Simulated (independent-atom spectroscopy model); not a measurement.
**X-ray reflectivity of Au / HfO₂ / HfN / Si**

Calculated: specular X-ray reflectivity by Parratt recursion with Névot-Croce roughness and Henke factors; no beam divergence or background; θ is the grazing angle of incidence, not 2θ. Photon energy 8047.8 eV; layers from the top.

```
layer  density (g/cm³)  thickness (nm)  roughness of its top (nm)
   Au            17.28            2.46                       0.81
 HfO₂             9.22            30.7                       0.32
  HfN            13.62            42.5                       0.89
   Si             2.33       substrate                       0.67
```

(θ (°), log₁₀ R): (0.060, -0.01), (0.070, -0.01), (0.080, -0.02), (0.090, -0.02), (0.100, -0.02), (0.110, -0.02), (0.120, -0.02), (0.130, -0.03), (0.140, -0.03), (0.150, -0.03), (0.160, -0.03), (0.170, -0.04), (0.180, -0.04), (0.190, -0.04), (0.200, -0.04), (0.210, -0.05), (0.220, -0.05), (0.230, -0.05), (0.240, -0.06), (0.250, -0.06), (0.260, -0.06), (0.270, -0.07), (0.280, -0.07), (0.290, -0.08), (0.300, -0.08), (0.310, -0.09), (0.320, -0.09), (0.330, -0.10), (0.340, -0.11), (0.350, -0.12), (0.360, -0.14), (0.370, -0.16), (0.380, -0.20), (0.390, -0.27), (0.400, -0.39), (0.410, -0.40), (0.420, -0.37), (0.430, -0.48), (0.440, -0.81), (0.450, -0.87), (0.460, -0.57), (0.470, -0.52), (0.480, -0.60), (0.490, -0.78), (0.500, -1.01), (0.510, -1.07), (0.520, -1.09), (0.530, -0.94), (0.540, -0.83), (0.550, -0.88)

The reflectivity stays below one half from 0.4° on. Away from its ends the grid shows 3 minima deeper than 0.02 in log₁₀ R, and log₁₀ R is -0.9 at 0.55°.
